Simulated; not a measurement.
An unnamed-code run. Input:

Unnamed-code input:
```yaml
crystal:
  lattice:
    - [-2.5229635204, 2.5229635204, 2.5229635204]
    - [2.5229635204, -2.5229635204, 2.5229635204]
    - [2.5229635204, 2.5229635204, -2.5229635204]
  atoms:
    - { symbol: K, position: [0.0, 0.0, 0.0] }
kpoints:
  mp_grid: { grid: [12, 12, 12] }
basis: { xc_grid: 2 }
hamiltonian:
  xc: lda
  pseudopotentials: { kind: paw }
scf:
  occupations: { method: gaussian, width: 0.1 }
relax:
  f_tol: 0.01
  max_steps: 60
  cell: { stress_tol: 0.004 }
output: { eigenvalues: true }
```

Output (shortened):

```
Relaxation: its limit of steps is 60 (relax.max_steps)
Pseudopotentials: kind: paw
Pseudopotential: K, paw, valence charge 9
Functional definition: SPW92
Crystal: 1 atoms, lattice volume = 64.238 Å³
Basis set: ecut = 420 eV, 1253 PW (Γ), exchange–correlation on 60×60×60 points (8 copies of the dense FFT grid, shifted against one another)
Bands: 9, of which v1, the nominal top of the filled ones, is band 5 counted from 1 (4 counted from 0)
Symmetry: 48 space group operations
Space group: Im-3m (ITA 229), of the structure as read, at distance tolerance 4.0e-5 Å
k-points: 72 of 1728
PAW frozen core: K, regenerated for the run's functional, and the local potential with it
Initial wavefunctions: pseudopotential atomic-orbital guess
Eigensolver: davidson
Functional: x = slater, c = lda
SCF iter   1: F=—  HF=-1496.252476 eV  |F-HF|=—  |Δ(HF+E_count)|=         —  Δρ=3.48e-3  dr2=2.85e-3  ethr=1.77e-3  ⟨swp⟩=5.1  Hψ=4698  notcnv=0
all-band conjugate gradients solve this SCF's bands
preconditioner: auto → Kerker (q_TF=auto, 1.966 Å⁻¹)
SCF iter   2: F=—  HF=-1496.251697 eV  |F-HF|=—  |Δ(HF+E_count)|=   7.80e-4  Δρ=1.89e-3  dr2=8.20e-4  ethr=3.17e-5  ⟨swp⟩=1.2  Hψ=1263  notcnv=0
SCF iter   3: F=—  HF=-1496.251588 eV  |F-HF|=—  |Δ(HF+E_count)|=   1.08e-4  Δρ=1.94e-4  dr2=3.09e-5  ethr=9.11e-6  ⟨swp⟩=1.5  Hψ=659  notcnv=0
SCF iter   4: F=—  HF=-1496.251594 eV  |F-HF|=—  |Δ(HF+E_count)|=   6.03e-6  Δρ=9.23e-5  dr2=4.10e-6  ethr=3.43e-7  ⟨swp⟩=2.5  Hψ=949  notcnv=0
SCF iter   5: F=—  HF=-1496.251599 eV  |F-HF|=—  |Δ(HF+E_count)|=   4.60e-6  Δρ=2.90e-5  dr2=3.91e-7  ethr=4.55e-8  ⟨swp⟩=2.0  Hψ=948  notcnv=0  defer=1
SCF iter   6: F=-1496.251599 eV  HF=-1496.251599 eV  |F-HF|=1.97e-10  |Δ(HF+E_count)|=   7.87e-8  Δρ=4.07e-6  dr2=1.54e-8  ethr=1.11e-9  ⟨swp⟩=5.9  Hψ=3600  notcnv=0
SCF 1 converged in 6 iterations: F = -1496.251599 eV  dr2 = 1.54e-8
relax step   1: F+E_penalty+E_count = -1496.25159895 eV  Δ(F+E_penalty+E_count) = +0.000e0 eV  max|allowed force component| = 0.000e0 eV/Å  Δτ_max = 0.0000 Å  P = -0.004 GPa  Ω = 64.238 Å³  (6 SCF iters, dr2 threshold 1.00e-7 eV, accepted)
Crystal: 1 atoms, lattice volume = 64.238 Å³
Initial density: handed on by an earlier stage of this run
Initial wavefunctions: pseudopotential atomic-orbital guess (no wavefunctions were taken with the density)
iter 1 solved again at ethr=1.40e-7 eV; its pass at ethr=3.10e-3 eV (dr2=1.26e-5 eV) is discarded
SCF iter   1: F=—  HF=-1496.251599 eV  |F-HF|=—  |Δ(HF+E_count)|=         —  Δρ=3.88e-6  dr2=1.49e-8  ethr=1.40e-7  ⟨swp⟩=3.5  Hψ=6792  notcnv=0
preconditioner: auto → Kerker (q_TF=auto, 1.966 Å⁻¹)
SCF iter   2: F=—  HF=-1496.251599 eV  |F-HF|=—  |Δ(HF+E_count)|=   1.90e-7  Δρ=2.69e-6  dr2=7.60e-9  ethr=1.66e-10  ⟨swp⟩=1.8  Hψ=773  notcnv=0
SCF iter   3: F=—  HF=-1496.251599 eV  |F-HF|=—  |Δ(HF+E_count)|=   1.48e-9  Δρ=9.40e-7  dr2=2.92e-10  ethr=8.44e-11  ⟨swp⟩=2.5  Hψ=901  notcnv=0
SCF iter   4: F=—  HF=-1496.251599 eV  |F-HF|=—  |Δ(HF+E_count)|=  7.05e-11  Δρ=2.62e-7  dr2=2.63e-11  ethr=3.24e-12  ⟨swp⟩=1.5  Hψ=689  notcnv=0
SCF iter   5: F=—  HF=-1496.251599 eV  |F-HF|=—  |Δ(HF+E_count)|=  4.55e-13  Δρ=5.63e-8  dr2=1.35e-12  ethr=2.92e-13 (applied; sched 1.00e-12)  ⟨swp⟩=2.4  Hψ=921  notcnv=0
SCF iter   6: F=-1496.251599 eV  HF=-1496.251599 eV  |F-HF|=4.55e-13  |Δ(HF+E_count)|=  1.82e-12  Δρ=1.67e-8  dr2=9.23e-14  ethr=1.00e-12  ⟨swp⟩=1.9  Hψ=2009  notcnv=0
SCF 2 converged in 6 iterations: F = -1496.251599 eV  dr2 = 9.23e-14
relax step   2: F+E_penalty+E_count = -1496.25159896 eV  Δ(F+E_penalty+E_count) = -2.574e-9 eV  max|allowed force component| = 0.000e0 eV/Å  Δτ_max = 0.0000 Å  P = -0.004 GPa  Ω = 64.238 Å³  stress off target by 3.76e-3 GPa  SCF on the basis re-selected at this cell (its energy is not comparable with the rows above)  (6 SCF iters)
basis re-selected at this cell: Δ(F+E_penalty+E_count) = -2.574e-9 eV, ΔP =  0.000 GPa vs the last step
SCF converged after 6 iterations
Free energy (F): -1496.251599 eV
Harris-Foulkes:  -1496.251599 eV  (|F-HF|=4.55e-13)
Internal energy: -1496.246863 eV  (E = F + TS)
E sigma→0 (E₀):  -1496.249231 eV
Entropy (-TS):   -0.004736 eV (-4.736 meV/atom)
Fermi energy:    2.128764 eV
--- Per-component energies (eV) ---
  E_band       = -137.978709
  E_kinetic    = 251.928980
  E_local      = -725.281246  (includes V_loc(G=0)·N_el)
  E_nonlocal   = 15.789809
  E_hartree    = 255.861352
  E_xc         = -131.455468
  E_vxc        = -161.541864  (∫ρ·V_xc dr)
  E_paw        = -742.741488  (= ΣΔE_a)
  E_vpaw       = -30.597083  (= ΣTr[D̂ρ^β])
  E_aug_tail   = -0.000003  (compensation charges beyond the density's cutoff)
  E_ewald      = -420.606299
  E_core_change = 0.257500  (= ΣΔE_core)
  E_smearing   = -0.004736  (= −TS)
  E_closure    = 0.000000  (closes the sum)
  Σ components = -1496.251599   (vs F -1496.251599, Δ=0.00e0)
  [band-id]    e_kinetic+e_local+e_nonlocal+2·e_hartree+e_vxc+e_vpaw+e_augmentation_tail = -137.978703   (vs E_band -137.978709, Δ=6.94e-6)
--- Forces (eV/Å), atoms counted from 1 ---
  atom   1  K      0.00000000     0.00000000     0.00000000
  max |Σ_I F_I| component: 0.0 eV/Å
--- Stress (GPa, compression-positive) ---
       -0.003764       0.000000       0.000000
        0.000000      -0.003764       0.000000
        0.000000       0.000000      -0.003764
  P = ⅓ Tr σ = -0.0038 GPa (-0.038 kbar)
  The stress holds the Pulay correction. Without it, at fixed plane waves, as pw.x and ABINIT print it: P = -0.0057 GPa
  The stress includes an estimate of the error left by incomplete SCF convergence (largest component  0.0000 GPa; it does not cover the PAW one-centre terms).
--- Band table (eV; the first three rows and the last of 72) ---
  k-point 0: bands = ["-29.6505", "-13.2785", "-13.2785", "-13.2785", "-0.2223", "6.4206", "6.4206", "6.4206", "7.4348"]
  k-point 1: bands = ["-29.6500", "-13.2862", "-13.2810", "-13.2785", "-0.1251", "6.3035", "6.3077", "6.5014", "7.2783"]
  k-point 2: bands = ["-29.6484", "-13.3072", "-13.2878", "-13.2785", "0.1611", "5.8339", "6.0393", "6.7412", "7.1731"]
  k-point 71: bands = ["-29.6358", "-13.3585", "-13.3585", "-13.3585", "3.7355", "3.7355", "5.9702", "5.9702", "5.9702"]
  band table: 9 of 9 bands, residual norms ≤ 1.0e-3 eV
--- Relaxed structure (1 steps of the walk, 1 accepted, 1 SCFs on fresh bases) ---
  F+E_penalty+E_count = -1496.25159896 eV   max|allowed force component| = 0.000e0 eV/Å   (the final SCF, on the basis selected at the relaxed cell)
to start a new deck from the relaxed geometry:
  cell:  # Å, volume = 64.2381 Å³
    - [-2.5229635204, 2.5229635204, 2.5229635204]
    - [2.5229635204, -2.5229635204, 2.5229635204]
    - [2.5229635204, 2.5229635204, -2.5229635204]
  atoms:
    - { symbol: K, position: [0.0, 0.0, 0.0] }
```

Cost: about 7 core-seconds (a rough figure) on shared cores.

The cell was relaxed with LDA under the symmetry of its start.

Potentials: the later of the program's two PAW sets.

The unnamed code is a plane-wave DFT program.
